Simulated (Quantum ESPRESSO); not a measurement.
```
H2O
1.0
   -2.33633     2.33633     3.34154
    2.33633    -2.33633     3.34154
    2.33633     2.33633    -3.34154
H O
8 4
Direct
  0.67540   0.84426   0.16886
  0.59426   0.92540   0.66886
  0.67540   0.50654   0.83114
  0.25654   0.92540   0.33114
  0.07460   0.74346   0.66886
  0.15574   0.32460   0.83114
  0.07460   0.40574   0.33114
  0.49346   0.32460   0.16886
  0.76486   0.76486   0.00000
  0.51486   0.01486   0.50000
  0.98514   0.48514   0.50000
  0.23514   0.23514   0.00000
```
The cell was made here from a computed Materials Project entry: strained by -1 % along the unique axis and by +0.5 % across it, atoms relaxed (PBE without dispersion, pw.x of a modified build of Quantum ESPRESSO, symmetry kept). The parent is H2O in I4₁/amd; whether this form has been observed was not checked. Stability against distortions was not tested.

A lattice sum over point charges, one formal value an element (H +1, O -2), with no Sternheimer factor, costs far less than a self-consistent run. Taken along the main axis of each site's self-consistent tensor, it gives:

| site | V along that axis, point charges (a.u.) |
|---|---|
| H (atoms 1, 2, 3, 4, 5, 6, …) | -0.628 |

How do the values of PBE PAW (JTH datasets; density from pw.x of Quantum ESPRESSO, gradients reconstructed from it by a script) compare?


```json
[
 {"site": "H", "Vzz, PAW (a.u.)": "0.334", "PAW over point charges": "-0.5"}
]
```
Along that axis the sign differs on H.  Cores are frozen. Against all-electron runs on small test molecules, this scheme's |Vzz| missed by −3 to +1 % on H, −2 to +6 % on O.
